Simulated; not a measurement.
**Formation energy of antiCdI2-structured Ac₂Se**

The computed numbers are results of LDA, scalar-relativistic (no spin polarisation) in a plane-wave PAW code at 600 eV, Γ-centred 8×8×4 mesh, 0.05 eV Gaussian smearing; PAW files: the program's generated set soft_2.

This is a trial structure made by placing the elements on a prototype's sites, so it needn't be the stable form.

The structure is trigonal, space group P-3m1 (No. 164). Conventional cell: a = 4.166 Å, b = 4.166 Å, c = 7.271 Å, α = 90.00°, β = 90.00°, γ = 120.00°. Ac (site symmetry 3m) is surrounded by 3 Se at 3.09 Å. Se (site symmetry -3m) has 6 Ac at 3.09 Å as nearest neighbours. (Shells end 15 % past the nearest neighbour.)

The elements were computed in their standard states with the same datasets, cutoff and functional (metals past bismuth relaxed, though not below 94.5 % of their measured volumes, the rest of the way estimated from pressure and bulk modulus). Total energies depend on the potentials used, so only differences within one code and one set of settings carry meaning.

Energy of the relaxed cell (3 atoms, smearing extrapolated to zero): -36738.929 eV. Elements, in eV/atom: Ac -15676.210, Se -5383.260.

**Question.** What is the formation energy?

**Answer.** [-36738.929 − (2 × -15676.210 + 1 × -5383.260)] / 3 = -1.08 eV/atom, or -104 kJ per mole of atoms.

The value is for 0 K, without zero-point energy. Uncorrected semilocal values for oxides, chalcogenides and halides often miss by tenths of an eV an atom. A negative value shows stability against the elements alone, not against other compounds or structures.

A formal count (Ac³⁺, Se²⁻) leaves 4 electrons a formula unit beyond the anions' closed shells. They go into the bands above the anion p states, which fits the metal found.

Spin–orbit coupling, which matters for such heavy elements, is left out.

Wall time of the runs with 3 atoms in the input, where recorded: LDA single point, 28 s; LDA fixed-volume relaxation (4 runs), 24 to 30 s each. They ran on 4 threads (processor not recorded). This isn't a like-for-like benchmark. The program was a development build.
